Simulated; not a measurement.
A run. Input:

Input:
```yaml
crystal:
  lattice:
    - [12.4673031689, 0.0, 0.0]
    - [0.0, 4.9785574708, 0.0]
    - [0.0, 0.0, 8.4824847072]
  atoms:
    - { symbol: Sr, position: [0.1700640549, 0.25, 0.1294432941] }
    - { symbol: Sr, position: [0.8299359451, 0.75, 0.8705567059] }
    - { symbol: Sr, position: [0.3299359451, 0.75, 0.6294432941] }
    - { symbol: Sr, position: [0.6700640549, 0.25, 0.3705567059] }
    - { symbol: I, position: [0.3927907997, 0.25, 0.3741003892] }
    - { symbol: I, position: [0.6072092003, 0.75, 0.6258996108] }
    - { symbol: I, position: [0.1072092003, 0.75, 0.8741003892] }
    - { symbol: I, position: [0.8927907997, 0.25, 0.1258996108] }
    - { symbol: I, position: [0.3768750999, 0.25, 0.8786300244] }
    - { symbol: I, position: [0.6231249001, 0.75, 0.1213699756] }
    - { symbol: I, position: [0.1231249001, 0.75, 0.3786300244] }
    - { symbol: I, position: [0.8768750999, 0.25, 0.6213699756] }
kpoints:
  mp_grid: { grid: [3, 6, 4] }
hamiltonian:
  xc: r2scan
  pseudopotentials: { kind: paw }
scf:
  occupations: { method: gaussian, width: 0.01 }
relax:
  f_tol: 0.01
  max_steps: 60
  cell: { stress_tol: 0.004 }
output: { eigenvalues: true }
```

Output (shortened):

```
Pseudopotential: Sr, paw, valence charge 10
Pseudopotential: I, paw, valence charge 17
Functional definition: r2SCAN
Crystal: 12 atoms, lattice volume = 526.501 Å³
Basis set: ecut = 500 eV, 13321 PW (Γ), exchange–correlation on 384×160×256 points (64 copies of the dense FFT grid, shifted against one another)
Bands: 106, of which v1, the nominal top of the filled ones, is band 88 counted from 1 (87 counted from 0)
Symmetry: 8 space group operations
Space group: Pnma (ITA 62), of the structure as read, at distance tolerance 8.1e-5 Å
k-points: 24 of 72
SCF iter   1: F=—  HF=-74467.996717 eV  |F-HF|=—  |Δ(HF+E_count)|=         —  Δρ=2.37e-3  dr2=5.41e-2  dr2_τ=1.64e-2  ethr=1.77e-3  ⟨swp⟩=11.1  Hψ=13700  notcnv=0  defer=36
preconditioner: auto → Resta (q_TF=auto, 2.273 Å⁻¹)
SCF iter   2: F=—  HF=-74468.141790 eV  |F-HF|=—  |Δ(HF+E_count)|=   1.45e-1  Δρ=1.53e-3  dr2=1.81e-2  dr2_τ=7.18e-4  ethr=3.07e-5  ⟨swp⟩=4.0  Hψ=4458  notcnv=0  defer=310
SCF iter   3: F=—  HF=-74468.140994 eV  |F-HF|=—  |Δ(HF+E_count)|=   7.96e-4  Δρ=4.95e-4  dr2=7.14e-4  dr2_τ=1.12e-4  ethr=1.03e-5  ⟨swp⟩=4.2  Hψ=4728  notcnv=0  defer=310
SCF iter   4: F=—  HF=-74468.140721 eV  |F-HF|=—  |Δ(HF+E_count)|=   2.73e-4  Δρ=1.70e-4  dr2=1.44e-4  dr2_τ=4.17e-6  ethr=4.05e-7  ⟨swp⟩=2.0  Hψ=4468  notcnv=0  defer=310
SCF iter   5: F=—  HF=-74468.140768 eV  |F-HF|=—  |Δ(HF+E_count)|=   4.70e-5  Δρ=3.16e-5  dr2=9.73e-6  dr2_τ=4.86e-7  ethr=8.17e-8  ⟨swp⟩=2.0  Hψ=2752  notcnv=0  defer=310
SCF iter   6: F=—  HF=-74468.140955 eV  |F-HF|=—  |Δ(HF+E_count)|=   1.87e-4  Δρ=9.52e-6  dr2=6.90e-7  dr2_τ=2.01e-8  ethr=5.53e-9  ⟨swp⟩=2.0  Hψ=3407  notcnv=0  defer=310
SCF iter   7: F=-74468.140956 eV  HF=-74468.140956 eV  |F-HF|=2.10e-9  |Δ(HF+E_count)|=   7.77e-7  Δρ=3.97e-6  dr2=8.96e-8  dr2_τ=6.52e-9  ethr=5.68e-11  ⟨swp⟩=16.5  Hψ=15933  notcnv=0
SCF 1 converged in 7 iterations: F = -74468.140956 eV  dr2 = 8.96e-8
relax step   1: F+E_penalty+E_count = -74468.14095569 eV  Δ(F+E_penalty+E_count) = +0.000e0 eV  max|allowed force component| = 4.394e-3 eV/Å  Δτ_max = 0.0000 Å  P = +0.005 GPa  Ω = 526.501 Å³  (7 SCF iters, dr2 threshold 1.00e-7 eV, accepted)
Crystal: 12 atoms, lattice volume = 526.646 Å³
Basis set: ecut = 500 eV, 13329 PW (Γ), exchange–correlation on 384×160×256 points (64 copies of the dense FFT grid, shifted against one another)
iter 1 solved again at ethr=2.45e-8 eV; its pass at ethr=3.10e-3 eV (dr2=4.31e-5 eV) is discarded
SCF iter   1: F=—  HF=-74468.140647 eV  |F-HF|=—  |Δ(HF+E_count)|=         —  Δρ=7.42e-5  dr2=6.06e-5  dr2_τ=3.38e-4  ethr=2.45e-8  ⟨swp⟩=4.1  Hψ=10955  notcnv=0
preconditioner: auto → Resta (q_TF=auto, 2.273 Å⁻¹)
SCF iter   2: F=—  HF=-74468.140774 eV  |F-HF|=—  |Δ(HF+E_count)|=   1.26e-4  Δρ=3.57e-5  dr2=7.93e-6  dr2_τ=4.80e-7  ethr=2.45e-8  ⟨swp⟩=2.0  Hψ=3833  notcnv=0
SCF iter   3: F=—  HF=-74468.140970 eV  |F-HF|=—  |Δ(HF+E_count)|=   1.96e-4  Δρ=9.64e-6  dr2=3.63e-7  dr2_τ=3.21e-8  ethr=4.51e-9  ⟨swp⟩=2.0  Hψ=3600  notcnv=0
SCF iter   4: F=—  HF=-74468.140970 eV  |F-HF|=—  |Δ(HF+E_count)|=   2.19e-7  Δρ=2.22e-6  dr2=4.02e-8  dr2_τ=1.35e-9  ethr=2.06e-10  ⟨swp⟩=2.0  Hψ=3696  notcnv=0
SCF iter   5: F=—  HF=-74468.140970 eV  |F-HF|=—  |Δ(HF+E_count)|=   1.79e-8  Δρ=5.56e-7  dr2=2.82e-9  dr2_τ=7.28e-11  ethr=2.28e-11  ⟨swp⟩=2.0  Hψ=3600  notcnv=0
SCF iter   6: F=—  HF=-74468.140970 eV  |F-HF|=—  |Δ(HF+E_count)|=   2.87e-9  Δρ=1.85e-7  dr2=2.67e-10  dr2_τ=1.07e-11  ethr=1.00e-12  ⟨swp⟩=12.3  Hψ=13949  notcnv=0
SCF iter   7: F=-74468.140970 eV  HF=-74468.140970 eV  |F-HF|=4.37e-11  |Δ(HF+E_count)|=  1.31e-10  Δρ=5.24e-8  dr2=2.16e-11  dr2_τ=9.47e-13  ethr=1.00e-12  ⟨swp⟩=5.0  Hψ=8131  notcnv=0
SCF 2 converged in 7 iterations: F = -74468.140970 eV  dr2 = 2.16e-11
relax step   2: F+E_penalty+E_count = -74468.14097010 eV  Δ(F+E_penalty+E_count) = -1.442e-5 eV  max|allowed force component| = 3.008e-3 eV/Å  Δτ_max = 0.0014 Å  P = +0.002 GPa  Ω = 526.646 Å³  energy of the carried Pulay correction = -1.657e-5 eV  (7 SCF …
Crystal: 12 atoms, lattice volume = 526.726 Å³
Basis set: ecut = 500 eV, 13333 PW (Γ), exchange–correlation on 384×160×256 points (64 copies of the dense FFT grid, shifted against one another)
iter 1 solved again at ethr=7.43e-8 eV; its pass at ethr=3.10e-3 eV (dr2=1.31e-4 eV) is discarded
SCF iter   1: F=—  HF=-74468.140325 eV  |F-HF|=—  |Δ(HF+E_count)|=         —  Δρ=1.33e-4  dr2=1.78e-4  dr2_τ=1.19e-3  ethr=7.43e-8  ⟨swp⟩=5.3  Hψ=11281  notcnv=0  defer=1
preconditioner: auto → Resta (q_TF=auto, 2.273 Å⁻¹)
SCF iter   2: F=—  HF=-74468.140796 eV  |F-HF|=—  |Δ(HF+E_count)|=   4.71e-4  Δρ=6.77e-5  dr2=2.98e-5  dr2_τ=1.58e-6  ethr=7.43e-8  ⟨swp⟩=2.0  Hψ=4128  notcnv=0
SCF iter   3: F=—  HF=-74468.140784 eV  |F-HF|=—  |Δ(HF+E_count)|=   1.19e-5  Δρ=1.54e-5  dr2=8.57e-7  dr2_τ=9.46e-8  ethr=1.69e-8  ⟨swp⟩=2.0  Hψ=3600  notcnv=0
SCF iter   4: F=—  HF=-74468.140982 eV  |F-HF|=—  |Δ(HF+E_count)|=   1.98e-4  Δρ=4.02e-6  dr2=1.16e-7  dr2_τ=3.59e-9  ethr=4.87e-10  ⟨swp⟩=2.0  Hψ=3696  notcnv=0
SCF iter   5: F=—  HF=-74468.140982 eV  |F-HF|=—  |Δ(HF+E_count)|=   3.50e-8  Δρ=8.86e-7  dr2=5.10e-9  dr2_τ=1.83e-10  ethr=6.57e-11  ⟨swp⟩=2.0  Hψ=3600  notcnv=0
SCF iter   6: F=—  HF=-74468.140982 eV  |F-HF|=—  |Δ(HF+E_count)|=   5.01e-9  Δρ=2.83e-7  dr2=7.02e-10  dr2_τ=3.24e-11  ethr=2.90e-12  ⟨swp⟩=2.7  Hψ=5413  notcnv=0
SCF iter   7: F=-74468.140982 eV  HF=-74468.140982 eV  |F-HF|=1.46e-11  |Δ(HF+E_count)|=  1.46e-10  Δρ=6.45e-8  dr2=4.39e-11  dr2_τ=1.02e-12  ethr=1.00e-12  ⟨swp⟩=11.0  Hψ=15426  notcnv=0
SCF 3 converged in 7 iterations: F = -74468.140982 eV  dr2 = 4.39e-11
relax step   3: F+E_penalty+E_count = -74468.14098180 eV  Δ(F+E_penalty+E_count) = -1.170e-5 eV  max|allowed force component| = 1.781e-3 eV/Å  Δτ_max = 0.0027 Å  P = +0.002 GPa  Ω = 526.726 Å³  energy of the carried Pulay correction = -2.622e-5 eV  (7 SCF …
Crystal: 12 atoms, lattice volume = 526.726 Å³
iter 1 solved again at ethr=3.31e-7 eV; its pass at ethr=3.10e-3 eV (dr2=5.83e-4 eV) is discarded
SCF iter   1: F=—  HF=-74468.140792 eV  |F-HF|=—  |Δ(HF+E_count)|=         —  Δρ=1.99e-5  dr2=4.36e-8  dr2_τ=3.15e-9  ethr=3.31e-7  ⟨swp⟩=6.5  Hψ=22606  notcnv=0  defer=1
preconditioner: auto → Resta (q_TF=auto, 2.273 Å⁻¹)
SCF iter   2: F=—  HF=-74468.141013 eV  |F-HF|=—  |Δ(HF+E_count)|=   2.22e-4  Δρ=1.00e-5  dr2=1.24e-8  dr2_τ=1.90e-7  ethr=2.48e-11  ⟨swp⟩=5.0  Hψ=8321  notcnv=0
SCF iter   3: F=—  HF=-74468.141011 eV  |F-HF|=—  |Δ(HF+E_count)|=   1.98e-6  Δρ=4.39e-6  dr2=1.98e-9  dr2_τ=3.64e-8  ethr=7.07e-12  ⟨swp⟩=2.0  Hψ=4173  notcnv=0
SCF iter   4: F=—  HF=-74468.141011 eV  |F-HF|=—  |Δ(HF+E_count)|=   4.86e-7  Δρ=1.29e-7  dr2=7.07e-11  dr2_τ=1.26e-11  ethr=1.12e-12  ⟨swp⟩=2.3  Hψ=4292  notcnv=0
SCF iter   5: F=—  HF=-74468.141011 eV  |F-HF|=—  |Δ(HF+E_count)|=  1.02e-10  Δρ=3.87e-8  dr2=7.42e-12  dr2_τ=3.99e-13  ethr=4.02e-14 (applied; sched 1.00e-12)  ⟨swp⟩=2.1  Hψ=4785  notcnv=0
SCF iter   6: F=-74468.141011 eV  HF=-74468.141011 eV  |F-HF|=4.37e-11  |Δ(HF+E_count)|=  2.91e-11  Δρ=1.05e-8  dr2=5.76e-13  dr2_τ=2.93e-14  ethr=1.00e-12  ⟨swp⟩=5.0  Hψ=12381  notcnv=0
SCF 4 converged in 6 iterations: F = -74468.141011 eV  dr2 = 5.76e-13
relax step   4: F+E_penalty+E_count = -74468.14101083 eV  Δ(F+E_penalty+E_count) = -2.903e-5 eV  max|allowed force component| = 1.780e-3 eV/Å  Δτ_max = 0.0000 Å  P = +0.002 GPa  Ω = 526.726 Å³  stress off target by 2.49e-3 GPa  SCF on the basis re-selected at …
basis re-selected at this cell: Δ(F+E_penalty+E_count) = -2.903e-5 eV, ΔP = +0.000 GPa vs the last step
the relaxation is at rest under the 8 symmetry operations that the run kept from its start: a minimum is not shown …
SCF converged after 6 iterations
Stability not checked: this state was not tested for a lower state beside it, because too few of the mixer's solves of this state at the end of the SCF gave a …
Free energy (F): -74468.141011 eV
Harris-Foulkes:  -74468.141011 eV  (|F-HF|=4.37e-11)
Internal energy: -74468.141011 eV  (E = F + TS)
E sigma→0 (E₀):  -74468.141011 eV
Fermi energy:    6.033912 eV
--- Per-component energies (eV) ---
  E_band       = -3776.618902
  E_kinetic    = 2486.442970
  E_local      = -20141.992622  (includes V_loc(G=0)·N_el)
  E_nonlocal   = 83.458337
  E_hartree    = 9558.471268
  E_xc         = -1621.715727
  E_vxc        = -1827.496696  (∫ρ·V_xc dr)
  E_paw        = -49577.893708  (= ΣΔE_a)
  E_vpaw       = -3597.040329  (= ΣTr[D̂ρ^β])
  E_aug_tail   = -0.000236  (compensation charges beyond the density's cutoff)
  E_vtau       = 103.067062  (kinetic-family band-sum trace: ∫τ·v_τ [+ j·A + Jᵃ·Aᵃ] dr)
  E_ewald      = -15254.911571
  E_core_change = 0.000278  (= ΣΔE_core)
  E_smearing   =  0.000000  (= −TS)
  E_closure    = 0.000000  (closes the sum)
  Σ components = -74468.141011   (vs F -74468.141011, Δ=0.00e0)
  [band-id]    e_kinetic+e_local+e_nonlocal+2·e_hartree+e_vxc+e_vpaw+e_augmentation_tail+e_vtau = -3776.618978   (vs E_band -3776.618902, Δ=-7.59e-5)
--- Forces (eV/Å), atoms counted from 1 ---
  atom   1  Sr     0.00114026     0.00000000    -0.00007199
  atom   2  Sr    -0.00114026     0.00000000     0.00007199
  atom   3  Sr    -0.00114026     0.00000000    -0.00007199
  atom   4  Sr     0.00114026     0.00000000     0.00007199
  atom   5  I     -0.00177957     0.00000000    -0.00087329
  atom   6  I      0.00177957     0.00000000     0.00087329
  atom   7  I      0.00177957     0.00000000    -0.00087329
  atom   8  I     -0.00177957     0.00000000     0.00087329
  atom   9  I     -0.00059536     0.00000000     0.00075613
  atom  10  I      0.00059536     0.00000000    -0.00075613
  atom  11  I      0.00059536     0.00000000     0.00075613
  atom  12  I     -0.00059536     0.00000000    -0.00075613
  max |Σ_I F_I| component: 3.25e-19 eV/Å
--- Stress (GPa, compression-positive) ---
        0.001518       0.000000       0.000000
        0.000000       0.001030       0.000000
        0.000000       0.000000       0.002491
  P = ⅓ Tr σ = 0.0017 GPa (0.017 kbar)
--- Band table (eV; the first three rows and the last of 24) ---
  k-point 0: bands = ["-40.4361", "-40.4361", "-40.4361", "-40.4361", "-40.4286", "-40.4286", "-40.4286", "-40.4286", "-40.4286", "-40.4285", "-40.4282", "-40.4282", "-40.4199", "-40.4199", "-40.4198", "-40.4198", "-40.4162", "-40.4162", "-40.4162", …
  k-point 1: bands = ["-40.4361", "-40.4361", "-40.4361", "-40.4361", "-40.4286", "-40.4286", "-40.4286", "-40.4286", "-40.4286", "-40.4285", "-40.4282", "-40.4282", "-40.4199", "-40.4199", "-40.4198", "-40.4198", "-40.4162", "-40.4162", "-40.4162", …
  k-point 2: bands = ["-40.4361", "-40.4361", "-40.4361", "-40.4361", "-40.4286", "-40.4286", "-40.4286", "-40.4286", "-40.4286", "-40.4286", "-40.4282", "-40.4282", "-40.4199", "-40.4199", "-40.4198", "-40.4198", "-40.4162", "-40.4162", "-40.4162", …
  k-point 23: bands = ["-40.4361", "-40.4361", "-40.4361", "-40.4361", "-40.4287", "-40.4287", "-40.4287", "-40.4287", "-40.4284", "-40.4284", "-40.4284", "-40.4284", "-40.4199", "-40.4199", "-40.4199", "-40.4199", "-40.4162", "-40.4162", "-40.4162", …
--- Relaxed structure (3 steps of the walk, 3 accepted, 1 SCFs on fresh bases) ---
  F+E_penalty+E_count = -74468.14101083 eV   max|allowed force component| = 1.780e-3 eV/Å   (the final SCF, on the basis selected at the relaxed cell)
  cell:  # Å, volume = 526.7265 Å³
    - [12.476278440597362, 0.0, 0.0]
    - [0.0, 4.9775950011305365, 0.0]
    - [0.0, 0.0, 8.481653437873643]
  atoms:
    - { symbol: Sr, position: [0.16976864417315413, 0.24999999999999997, 0.12922890208174065] }
    - { symbol: Sr, position: [0.8302313558268459, 0.7499999999999999, 0.8707710979182592] }
    - { symbol: Sr, position: [0.3302313558268459, 0.7499999999999999, 0.6292289020817406] }
    - { symbol: Sr, position: [0.669768644173154, 0.24999999999999997, 0.37077109791825924] }
    - { symbol: I, position: [0.39291154287214125, 0.24999999999999997, 0.3738899785531517] }
    - { symbol: I, position: [0.6070884571278587, 0.7499999999999999, 0.6261100214468481] }
    - { symbol: I, position: [0.10708845712785874, 0.7499999999999999, 0.8738899785531518] }
    - { symbol: I, position: [0.8929115428721413, 0.24999999999999997, 0.12611002144684821] }
    - { symbol: I, position: [0.3766617198546122, 0.24999999999999997, 0.8786681704797541] }
    - { symbol: I, position: [0.6233382801453876, 0.7499999999999999, 0.12133182952024586] }
    - { symbol: I, position: [0.12333828014538774, 0.7499999999999999, 0.3786681704797541] }
    - { symbol: I, position: [0.8766617198546123, 0.24999999999999997, 0.6213318295202458] }
```

Cost: very roughly 19 core-minutes on shared cores.

The workflow started from a Materials Project entry (that database holds measured and hypothetical structures alike); the Crystallography Open Database files this formula in space group No. 62, but the cells were not matched. Whether it is the stable phase at ambient conditions was not checked. The cell was relaxed with r²SCAN under the symmetry of its start; its stability against distortions is not shown here. Scalar-relativistic: spin–orbit coupling is off unless named, which matters more the heavier the elements.

Potentials: the later of the program's two PAW sets.

The program is a plane-wave DFT code.
